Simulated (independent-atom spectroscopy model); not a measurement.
**Microprobe k-ratios of SrWO₄**

Material: SrWO₄, density 6.307 g/cm³ (from a DFT-relaxed cell). k-ratios are calculated against notional pure-element standards by Monte Carlo with 8000 tracks; absorption is included, secondary fluorescence is not, and H to Be give no line. Absorption of lines under 1 keV comes from tables that are poor there, so their k-ratios are uncertain by tens of per cent; lines near an edge of the matrix are ill-defined too.

Input settings:

```yaml
task: "epma"
elements: ["Sr", "W", "O"]
counts: [1, 1, 4]
density: 6.307   # g/cm^3
beam_energy: 25.0   # keV
take_off_angle: 40   # deg
```

Beam 25 keV at normal incidence, take-off angle 40°.

```
 line  mass share (%)  k-ratio  k / mass fraction  escaping fraction  mean depth (nm)
Sr Lα            26.1    0.239               0.92               0.57              660
 W Lα            54.8    0.488               0.89               0.95              510
 O Kα            19.1   0.0478               0.25               0.08              710
```

Run: 0.99 s of CPU time on 1 thread of Intel(R) Xeon(R) Processor @ 2.60GHz (shared host), peak memory 0.87 GiB. The time includes the standards where they had not yet been cached.
